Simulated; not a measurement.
A distorted cell of PtAs₂ (space group Pa-3):

```yaml
crystal:
  lattice:
    - [6.05844, 0.00000, 0.00000]
    - [0.00000, 6.05844, 0.00000]
    - [0.00000, 0.00000, 6.05844]
  atoms:
    - { symbol: As, position: [0.38337, 0.38280, 0.38017] }
    - { symbol: As, position: [0.61658, 0.61601, 0.61338] }
    - { symbol: As, position: [0.11658, 0.61601, 0.88662] }
    - { symbol: As, position: [0.88337, 0.38280, 0.11983] }
    - { symbol: As, position: [0.88342, 0.11601, 0.61338] }
    - { symbol: As, position: [0.11663, 0.88280, 0.38017] }
    - { symbol: As, position: [0.61663, 0.88280, 0.11983] }
    - { symbol: As, position: [0.38342, 0.11601, 0.88662] }
    - { symbol: Pt, position: [0.99813, 0.00046, 0.98527] }
    - { symbol: Pt, position: [0.49813, 0.00046, 0.51473] }
    - { symbol: Pt, position: [0.50187, 0.50046, 0.98527] }
    - { symbol: Pt, position: [0.00187, 0.50046, 0.51473] }
```

Level of theory: PBE (plane waves to 420 eV, PAW, scalar-relativistic). k mesh 5×5×5 (Γ-centred), Fermi-Dirac smearing 0.05 eV. Compression counts positive. As the smearing reaches across the gap at some points, energies and forces of such displacements shift with the k mesh and the smearing. PtAs2 is run without spin polarisation. PtAs2 was relaxed with its symmetry unable to fall. Spin-orbit coupling is left out, though Pt is heavy.

Task: Predict the force on every atom, in eV/Å.

Result: 
| atom | Fx | Fy | Fz |
|---|---|---|---|
| As1 | -0.019 | -0.001 | 0.154 |
| As2 | 0.027 | 0.045 | 0.040 |
| As3 | 0.027 | 0.045 | -0.040 |
| As4 | -0.019 | -0.001 | -0.154 |
| As5 | -0.027 | 0.045 | 0.040 |
| As6 | 0.019 | -0.001 | 0.154 |
| As7 | 0.019 | -0.001 | -0.154 |
| As8 | -0.027 | 0.045 | -0.040 |
| Pt9 | 0.169 | -0.044 | 1.300 |
| Pt10 | 0.169 | -0.044 | -1.300 |
| Pt11 | -0.169 | -0.044 | 1.300 |
| Pt12 | -0.169 | -0.044 | -1.300 |

Task: Give the stress tensor in GPa and the pressure.

Result: 
```
    0.3      0.0      0.0
    0.0      0.3      0.0
    0.0      0.0      0.8
```
The pressure, a third of the trace, is 0.4 GPa.

(For displaced atoms, the force is minus the slope of the energy, and its curvature is a force constant, which sets phonon frequencies.)
